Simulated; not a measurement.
SrO (anti-NiAs type: Sr on the As sites, O on the Ni sites; P6_3/mmc) at seven volumes, PBEsol in a plane-wave PAW code, shape and atoms relaxed at each. One row is withheld.

```json
[
 {"V (Å³/atom)": "15.037", "P (GPa)": "?"},
 {"V (Å³/atom)": "15.533", "P (GPa)": "6.35"},
 {"V (Å³/atom)": "16.029", "P (GPa)": "2.92"},
 {"V (Å³/atom)": "16.525", "P (GPa)": "0.00"},
 {"V (Å³/atom)": "17.020", "P (GPa)": "-2.49"},
 {"V (Å³/atom)": "17.516", "P (GPa)": "-4.60"},
 {"V (Å³/atom)": "18.012", "P (GPa)": "-6.41"}
]
```

Fit the shown pressures and predict the withheld one.

Third-order Birch–Murnaghan: P = (3/2)B₀(x^(7/2) − x^(5/2))[1 + (3/4)(B′ − 4)(x − 1)] with x = (V₀/V)^(2/3). Least squares on the six rows gives V₀ = 16.525 Å³/atom, B₀ = 89.67 GPa, B′ = 4.35. At V = 15.037, x = 1.0649 and P = 10.39 GPa. The run itself gave 10.38 GPa.

The workflow started from a Materials Project entry (that database holds measured and hypothetical structures alike); the Crystallography Open Database copy checked does not list it. It is not the phase usual at ambient conditions (space group No. 225). Symmetry was held in the PBEsol relaxation; whether a distortion lowers the energy is not shown.

Potentials: the later of the program's two PAW sets.
